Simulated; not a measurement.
A run. Input:

Input:
```yaml
crystal:
  lattice:
    - [0.0, 2.025, 2.025]
    - [2.025, 0.0, 2.025]
    - [2.025, 2.025, 0.0]
  atoms:
    - { symbol: Al, position: [0.0, 0.0, 0.0] }
kpoints:
  mp_grid: { grid: [14, 14, 14] }
basis: { xc_grid: 2 }
hamiltonian:
  xc: pbe
  pseudopotentials: { kind: paw }
scf:
  occupations: { method: gaussian, width: 0.1 }
relax:
  f_tol: 0.02
  max_steps: 150
  cell: {}
output: { eigenvalues: true }
```

Output (shortened):

```
Pseudopotential: Al, paw, valence charge 3
Functional definition: PBE
Crystal: 1 atoms, lattice volume = 16.608 Å³
Basis set: ecut = 420 eV, 331 PW (Γ), exchange–correlation on 40×40×40 points (8 copies of the dense FFT grid, shifted against one another)
Bands: 6, of which v1, the nominal top of the filled ones, is band 2 counted from 1 (1 counted from 0)
Symmetry: 48 space group operations
Space group: Fm-3m (ITA 225), of the structure as read, at distance tolerance 2.6e-5 Å
k-points: 104 of 2744
SCF iter   1: F=—  HF=-537.495570 eV  |F-HF|=—  |Δ(HF+E_count)|=         —  Δρ=5.05e-4  dr2=1.79e-5  ethr=1.77e-3  ⟨swp⟩=4.7  Hψ=5272  notcnv=0
preconditioner: auto → none
SCF iter   2: F=—  HF=-537.495618 eV  |F-HF|=—  |Δ(HF+E_count)|=   4.80e-5  Δρ=2.70e-4  dr2=5.91e-6  ethr=5.97e-7  ⟨swp⟩=2.0  Hψ=1584  notcnv=0
SCF iter   3: F=—  HF=-537.495629 eV  |F-HF|=—  |Δ(HF+E_count)|=   1.17e-5  Δρ=2.63e-5  dr2=1.31e-7  ethr=1.97e-7  ⟨swp⟩=1.8  Hψ=696  notcnv=0
iter 4 did not close the SCF: its close was put off for the readings that it lacked (scf_convergence_deferred on its scf_iter line)
SCF iter   4: F=-537.495629 eV  HF=-537.495629 eV  |F-HF|=5.22e-9  |Δ(HF+E_count)|=   2.35e-8  Δρ=9.59e-6  dr2=1.72e-8  ethr=4.37e-9  ⟨swp⟩=1.0  Hψ=572  notcnv=0
iter 5 did not close the SCF: its close was put off for the readings that it lacked (scf_convergence_deferred on its scf_iter line)
SCF iter   5: F=-537.495629 eV  HF=-537.495629 eV  |F-HF|=2.39e-12  |Δ(HF+E_count)|=   4.76e-9  Δρ=3.51e-7  dr2=2.07e-11  ethr=5.74e-10  ⟨swp⟩=1.0  Hψ=572  notcnv=0
SCF iter   6: F=-537.495629 eV  HF=-537.495629 eV  |F-HF|=1.48e-12  |Δ(HF+E_count)|=  1.01e-11  Δρ=1.60e-7  dr2=5.03e-12  ethr=1.00e-12  ⟨swp⟩=2.2  Hψ=2275  notcnv=0
SCF 1 converged in 6 iterations: F = -537.495629 eV  dr2 = 5.03e-12
relax step   1: F+E_penalty+E_count = -537.49562929 eV  Δ(F+E_penalty+E_count) = +0.000e0 eV  max|allowed force component| = 0.000e0 eV/Å  Δτ_max = 0.0000 Å  P = -0.741 GPa  Ω = 16.608 Å³  (6 SCF iters, dr2 threshold 1.00e-7 eV, accepted)
Crystal: 1 atoms, lattice volume = 16.425 Å³
iter 1 solved again at ethr=4.14e-7 eV; its pass at ethr=3.10e-3 eV (dr2=1.24e-5 eV) is discarded
SCF iter   1: F=—  HF=-537.496068 eV  |F-HF|=—  |Δ(HF+E_count)|=         —  Δρ=2.86e-4  dr2=1.37e-5  ethr=4.14e-7  ⟨swp⟩=2.5  Hψ=5840  notcnv=0
preconditioner: auto → none
SCF iter   2: F=—  HF=-537.496078 eV  |F-HF|=—  |Δ(HF+E_count)|=   9.52e-6  Δρ=1.41e-4  dr2=3.29e-6  ethr=4.14e-7  ⟨swp⟩=1.0  Hψ=624  notcnv=0
SCF iter   3: F=-537.496073 eV  HF=-537.496073 eV  |F-HF|=3.11e-10  |Δ(HF+E_count)|=   4.12e-6  Δρ=1.39e-6  dr2=1.90e-10  ethr=3.33e-9  ⟨swp⟩=3.1  Hψ=2049  notcnv=0
SCF 2 converged in 3 iterations: F = -537.496073 eV  dr2 = 1.90e-10
relax step   2: F+E_penalty+E_count = -537.49607343 eV  Δ(F+E_penalty+E_count) = -4.441e-4 eV  max|allowed force component| = 0.000e0 eV/Å  Δτ_max = 0.0000 Å  P = +0.112 GPa  Ω = 16.425 Å³  energy of the carried Pulay correction = +8.159e-5 eV  (3 SCF iters, …
Crystal: 1 atoms, lattice volume = 16.449 Å³
iter 1 solved again at ethr=7.38e-9 eV; its pass at ethr=3.10e-3 eV (dr2=2.21e-7 eV) is discarded
SCF iter   1: F=—  HF=-537.496048 eV  |F-HF|=—  |Δ(HF+E_count)|=         —  Δρ=3.80e-5  dr2=2.44e-7  ethr=7.38e-9  ⟨swp⟩=2.6  Hψ=5845  notcnv=0
preconditioner: auto → none
SCF iter   2: F=—  HF=-537.496071 eV  |F-HF|=—  |Δ(HF+E_count)|=   2.28e-5  Δρ=1.85e-5  dr2=5.82e-8  ethr=7.38e-9  ⟨swp⟩=1.0  Hψ=624  notcnv=0
SCF iter   3: F=-537.496071 eV  HF=-537.496071 eV  |F-HF|=2.00e-11  |Δ(HF+E_count)|=   7.29e-8  Δρ=4.40e-7  dr2=1.55e-11  ethr=1.05e-9  ⟨swp⟩=3.1  Hψ=1340  notcnv=0
SCF 3 converged in 3 iterations: F = -537.496071 eV  dr2 = 1.55e-11
relax step   3: F+E_penalty+E_count = -537.49607089 eV  Δ(F+E_penalty+E_count) = +2.532e-6 eV  max|allowed force component| = 0.000e0 eV/Å  Δτ_max = 0.0000 Å  P = -0.002 GPa  Ω = 16.449 Å³  energy of the carried Pulay correction = +7.093e-5 eV  (3 SCF iters, …
Crystal: 1 atoms, lattice volume = 16.449 Å³
iter 1 solved again at ethr=4.22e-9 eV; its pass at ethr=3.10e-3 eV (dr2=1.26e-7 eV) is discarded
SCF iter   1: F=—  HF=-537.495983 eV  |F-HF|=—  |Δ(HF+E_count)|=         —  Δρ=7.30e-6  dr2=8.80e-10  ethr=4.22e-9  ⟨swp⟩=3.2  Hψ=7240  notcnv=0
preconditioner: auto → none
SCF iter   2: F=—  HF=-537.496006 eV  |F-HF|=—  |Δ(HF+E_count)|=   2.31e-5  Δρ=3.74e-6  dr2=2.12e-10  ethr=2.93e-11  ⟨swp⟩=2.0  Hψ=782  notcnv=0
SCF iter   3: F=-537.496006 eV  HF=-537.496006 eV  |F-HF|=8.98e-12  |Δ(HF+E_count)|=   2.60e-9  Δρ=2.66e-7  dr2=2.92e-12  ethr=1.00e-12  ⟨swp⟩=3.4  Hψ=2488  notcnv=0
SCF 4 converged in 3 iterations: F = -537.496006 eV  dr2 = 2.92e-12
relax step   4: F+E_penalty+E_count = -537.49600614 eV  Δ(F+E_penalty+E_count) = +6.475e-5 eV  max|allowed force component| = 0.000e0 eV/Å  Δτ_max = 0.0000 Å  P = -0.008 GPa  Ω = 16.449 Å³  stress off target by 8.05e-3 GPa  SCF on the basis re-selected at …
basis re-selected at this cell: Δ(F+E_penalty+E_count) = +6.475e-5 eV, ΔP = -0.006 GPa vs the last step
SCF converged after 3 iterations
Stability not checked: this state was not tested for a lower state beside it, because too few of the mixer's solves of this state at the end of the SCF gave a …
Free energy (F): -537.496006 eV
Harris-Foulkes:  -537.496006 eV  (|F-HF|=8.98e-12)
Internal energy: -537.493533 eV  (E = F + TS)
E sigma→0 (E₀):  -537.494769 eV
Entropy (-TS):   -0.002474 eV (-2.474 meV/atom)
Fermi energy:    7.940733 eV
--- Per-component energies (eV) ---
  E_band       = 10.646858
  E_kinetic    = 22.823295
  E_local      = 9.963164  (includes V_loc(G=0)·N_el)
  E_nonlocal   = 10.291095
  E_hartree    = 0.103981
  E_xc         = -39.747721
  E_vxc        = -28.979767  (∫ρ·V_xc dr)
  E_paw        = -467.336649  (= ΣΔE_a)
  E_vpaw       = -3.658889  (= ΣTr[D̂ρ^β])
  E_aug_tail   = -0.000002  (compensation charges beyond the density's cutoff)
  E_ewald      = -73.590696
  E_smearing   = -0.002474  (= −TS)
  E_closure    =  0.000000  (closes the sum)
  Σ components = -537.496006   (vs F -537.496006, Δ=0.00e0)
  [band-id]    e_kinetic+e_local+e_nonlocal+2·e_hartree+e_vxc+e_vpaw+e_augmentation_tail = 10.646858   (vs E_band 10.646858, Δ=-1.02e-7)
--- Forces (eV/Å), atoms counted from 1 ---
  atom   1  Al     0.00000000     0.00000000     0.00000000
  max |Σ_I F_I| component: 0.0 eV/Å
--- Stress (GPa, compression-positive) ---
       -0.008053       0.000000       0.000000
        0.000000      -0.008053       0.000000
        0.000000       0.000000      -0.008053
  P = ⅓ Tr σ = -0.0081 GPa (-0.081 kbar)
--- Band table (eV; the first three rows and the last of 104) ---
  k-point 0: bands = ["-3.1723", "20.5145", "20.5145", "20.5145", "22.1316", "22.1316"]
  k-point 1: bands = ["-3.0335", "18.4304", "20.0895", "20.0895", "22.7482", "22.7684"]
  k-point 2: bands = ["-2.6176", "15.5615", "19.4777", "19.4777", "22.6578", "23.8662"]
  k-point 103: bands = ["6.5749", "7.7638", "7.8749", "9.4417", "22.0471", "23.5420"]
--- Relaxed structure (3 steps of the walk, 3 accepted, 1 SCFs on fresh bases) ---
  F+E_penalty+E_count = -537.49600614 eV   max|allowed force component| = 0.000e0 eV/Å   (the final SCF, on the basis selected at the relaxed cell)
  cell:  # Å, volume = 16.4491 Å³
    - [0.0, 2.018541492220021, 2.018541492220021]
    - [2.018541492220021, 0.0, 2.018541492220021]
    - [2.018541492220021, 2.018541492220021, 0.0]
  atoms:
    - { symbol: Al, position: [0.0, 0.0, 0.0] }
```

Cost: roughly 6 core-seconds on shared cores.

The PBE relaxation kept the symmetry of its start.

Potentials: the later of the program's two PAW sets.

The program is a plane-wave DFT code.
